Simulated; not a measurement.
**BaHfAu: settings compared**

The input file (plane waves):

```yaml
crystal:
  lattice:
    - [4.626068, 0.0, 0.0]
    - [0.0, 4.626068, 0.0]
    - [0.0, 0.0, 8.089377]
  atoms:
    - { symbol: Au, position: [0.0, 0.0, 0.0] }
    - { symbol: Au, position: [0.5, 0.5, 0.0] }
    - { symbol: Ba, position: [0.0, 0.5, 0.168] }
    - { symbol: Ba, position: [0.5, 0.0, 0.832] }
    - { symbol: Hf, position: [0.0, 0.5, 0.688] }
    - { symbol: Hf, position: [0.5, 0.0, 0.312] }
  symmetry: { tolerance: 0.0003 }
kpoints:
  mp_grid: { grid: [4, 4, 3], shift: [0, 0, 0] }
magnetization:
  spin_polarized: false
scf:
  occupations: { method: fermi_dirac }
hamiltonian:
  pseudopotentials: { kind: paw }
  xc: pbe
basis:
  ecutwfc: 420
output:
  forces: true
  stress: true
  eigenvalues: true
  write_density: true
  write_potential: true
  elf: true
  volumetric_format: npy
```

The command:

```bash
dft run input.yaml --threads 1 --pin off --max-ram 2560MiB --backend cpu --events-out ev --progress --plain --runs-dir out
```

Origin of the cell: a known structure type with other elements, at an estimated volume, so it need not be a known compound.

The smearing width isn't typed, so it takes its default of 0.1 eV.

Output of this run (shortened):

```
SCF iter   1: F=—  HF=-69631.247176 eV  Δρ=7.14e-3  dr2=3.06e-1
SCF iter   2: F=—  HF=-69631.219591 eV  Δρ=4.18e-3  dr2=1.28e-1
SCF iter   3: F=—  HF=-69631.202887 eV  Δρ=1.14e-3  dr2=9.51e-3
SCF iter   4: F=—  HF=-69631.201601 eV  Δρ=6.42e-4  dr2=1.03e-3
SCF iter   5: F=—  HF=-69631.201022 eV  Δρ=3.35e-4  dr2=2.69e-4
SCF iter   6: F=—  HF=-69631.201017 eV  Δρ=9.72e-5  dr2=2.45e-5
SCF iter   7: F=—  HF=-69631.201050 eV  Δρ=2.67e-5  dr2=1.51e-6
SCF iter   8: F=-69631.201050 eV  HF=-69631.201050 eV  Δρ=6.16e-6  dr2=8.95e-8
SCF 1 converged in 8 iterations: F = -69631.201050 eV  dr2 = 8.95e-8
SCF converged after 8 iterations
Free energy (F): -69631.201050 eV
Harris-Foulkes:  -69631.201050 eV  (|F-HF|=2.27e-8)
Internal energy: -69630.847836 eV  (E = F + TS)
E sigma→0 (E₀):  -69631.024443 eV
Entropy (-TS):   -0.353214 eV (-58.869 meV/atom)
Fermi energy:    13.529309 eV
--- Per-component energies (eV) ---
  E_band       = -1049.684388
  E_kinetic    = 2415.457974
  E_local      = -20412.755018  (includes V_loc(G=0)·N_el)
  E_nonlocal   = -2227.798396
  E_hartree    = 9242.399468
  E_xc         = -1397.326678
  E_vxc        = -1361.144408  (∫ρ·V_xc dr)
  E_paw        = -43719.954516  (= ΣΔE_a)
  E_vpaw       = 2051.752325  (= ΣTr[D̂ρ^β])
  E_aug_tail   = 0.002812  (compensation charges beyond the density's cutoff)
  E_ewald      = -13530.873482
  E_smearing   = -0.353214  (= −TS)
  Σ components = -69631.201050   (vs F -69631.201050, Δ=0.00e0)
--- Forces (eV/Å), atoms counted from 1 ---
  atom   1  Au     0.000000     0.000000    -0.000000
  atom   2  Au    -0.000000     0.000000     0.000000
  atom   3  Ba    -0.000000     0.000000     6.264606
  atom   4  Ba     0.000000     0.000000    -6.264606
  atom   5  Hf    -0.000000     0.000000    -0.314572
  atom   6  Hf     0.000000     0.000000     0.314572
  max |Σ_I F_I| component: 0.00e0 eV/Å
--- Stress (GPa, compression-positive) ---
       21.535767       0.000000       0.000000
        0.000000      21.535767       0.000000
        0.000000       0.000000       7.381425
  P = ⅓ Tr σ = 16.8177 GPa (168.177 kbar)
```

The same input was run again with these changes:

1. `hamiltonian.dispersion` default → d3bj
2. `kpoints.mp_grid.grid` [4, 4, 3] → [1, 1, 1]
3. `scf.lower_state_search` default → light; `kpoints.mp_grid.grid` [4, 4, 3] → [3, 3, 2]
4. `crystal.atoms` misspelt as atom; `scf.max_iter` default → 80

```
 run            end  SCF iterations  P (GPa)  max force component (eV/Å)  moment (μB)  ΔE(σ→0) (meV/atom)
base      converged               8    16.82                       6.265            –                   0
   1      converged               8    14.61                       6.263            –                   –
   2      converged               9    19.44                       7.249            –             -240.52
   3      converged               8    17.48                       6.461            –               13.72
   4  input refused               0        –                           –            –                   –
```

Energies are compared only where functional, datasets, charge and starting cell are the same.

Not properties of the system: run 2 (too coarse or loose: `kpoints.mp_grid.grid` = [1, 1, 1]), run 3 (too coarse or loose: `kpoints.mp_grid.grid` = [3, 3, 2]).

Caveats of the base run: no moments, though an odd count or open d shells may carry them; no spin-orbit coupling, though heavy elements are present; the given cell is far from equilibrium, with atoms too close or a volume far off; the k mesh is coarse if the cell is a metal.

The base run took 11 s of wall time on 1 CPU thread(s) of a shared host, from the program's own first density.
